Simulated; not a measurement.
Ga:
```yaml
crystal:
  lattice:
    - [2.66710, 0.00000, 0.00000]
    - [-1.33355, 2.30978, 0.00000]
    - [0.00000, 0.00000, 26.00000]
  atoms:
    - { symbol: Ga, position: [0.00000, 0.00000, 0.50000] }
```
The layer is periodic in x and y and isolated along z.

Relaxed with r²SCAN+D4.

Q: All from DFT-r²SCAN+D4 with PAW potentials, unless another level is named. Give the electronic character.

A: metallic.

Q: Predict the gap with spin–orbit coupling.

A: none.

Q: And the work function?

A: 4.44 eV.

Space group P6/mmm (flat triangular-type). The layer was typed in or built on a layer type; whether it exists free-standing was not checked. It is flat by the symmetry kept. The cell was relaxed with r²SCAN+D4 under the symmetry of its start; its stability against distortions is not shown here. The pairwise dispersion correction was not fitted to metals. Spin–orbit coupling is left out wherever it is not named.

Potentials: the later of the program's two PAW sets.
